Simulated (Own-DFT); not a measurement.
# One cell, two functionals

All numbers below are calculated, not measured. They come from Own-DFT, an in-house plane-wave density functional program, since retired, whose code no person has reviewed. Each row is one single-point run on a periodic cell that was not relaxed, without spin or spin-orbit coupling.

Known limits, some of them of some rows only: hafnium file: forces about 75 meV/angstrom off all-electron values; oxygen file: force components 24 meV/angstrom off all-electron in a glass; forces on such cells moved up to 12 meV/angstrom on a denser k mesh; forces on such cells passed a denser k mesh, each cell not checked; stress not checked against mesh or cutoff.

Each cell was run twice at the same cutoff, k mesh and smearing, with PBE and with PBEsol, on PseudoDojo norm-conserving files made for PBE. Atoms were moved at random from their sites; u is the rms move along one axis. Files made for PBEsol would give a somewhat different change.

```
cell,atoms,volume (Å³/atom),u (Å),cutoff (hartree),P with PBE (GPa),P with PBEsol (GPa),change (GPa)
diamond-structure SiGe in ordered layers (Ge48Si16),64,21.97,0.030,42,3.40,0.69,-2.71
diamond-structure SiGe in ordered layers (Ge48Si16),64,21.97,0.062,42,3.94,1.23,-2.71
diamond-structure SiGe in ordered layers (Ge48Si16),64,21.97,0.057,42,3.93,1.21,-2.72
diamond-structure SiGeSn with randomly placed atoms (Ge52Si8Sn4),64,21.79,0.045,49,8.81,5.69,-3.13
diamond-structure SiGeSn with randomly placed atoms (Ge52Si8Sn4),64,22.93,0.029,49,4.14,1.31,-2.84
diamond-structure SiGeSn with randomly placed atoms (Ge52Si8Sn4),64,22.70,0.052,49,5.54,?,?
monoclinic HfO2 (Hf32O64),96,11.52,0.076,72,8.44,1.96,-6.48
monoclinic HfO2 (Hf32O64),96,11.52,0.020,72,4.08,-2.37,-6.46
monoclinic HfO2 (Hf32O64),96,11.52,0.110,72,13.65,7.14,-6.51
wurtzite AlGaN with randomly placed atoms (Al9Ga27N36),72,11.79,0.053,42,-1.97,-6.42,-4.46
wurtzite AlGaN with randomly placed atoms (Al9Ga27N36),72,11.17,0.029,42,6.09,1.21,-4.88
wurtzite AlGaN with randomly placed atoms (Al9Ga27N36),72,10.62,0.052,42,19.97,14.65,-5.32
```

## Worked reading

Mean change of pressure by composition, in GPa: HfO2, -6.48; AlGa3N4, -4.89; Ge13Si2Sn, -2.98; Ge3Si, -2.71. At a fixed cell PBEsol gives the lower pressure, because it favours a smaller volume than PBE. Here the change varies more between materials than between cells of one material.

## Withheld value

Question: what PBEsol pressure should the Ge52Si8Sn4 cell with the blank give?

Adding the mean change of the cells with its composition, -2.98 GPa, to 5.54 gives 2.6 GPa. The calculation gave 2.65 GPa.
